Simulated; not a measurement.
In DFT-PBEsol with PAW potentials, SiB₂Mo₂ in the orthorhombic phase (Cmmm; Si on 2a, Mo on 4j, B on 4i) relaxes to a = 3.045 Å, b = 11.084 Å, c = 3.113 Å. Its formation energy from the elements is -41 kJ/mol of atoms, with no fitted shifts.

Electronic character: metallic (no gap).

The bulk modulus is 272 GPa. The highest mode at Γ lies at 794 cm⁻¹.

The start of the workflow was typed in or built on a structure type; neither database checked (COD, Materials Project) lists it. Its standing as an ambient phase is unchecked. The cell was relaxed with PBEsol under the symmetry of its start; whether a distortion lowers the energy is not shown. No spin polarisation was allowed. As this level gives no gap, phonon frequencies hold no LO–TO term and depend on the k-mesh and smearing (Fermi–Dirac, 0.1 eV here). The references are the lowest solids computed at this level, not always the standard phases. Spin–orbit coupling is left out wherever it is not named.

Potentials: the earlier of the program's two PAW sets. The files were generated under PBE; for other functionals the program regenerates the frozen cores, and for LDA and PBEsol the local potential too.
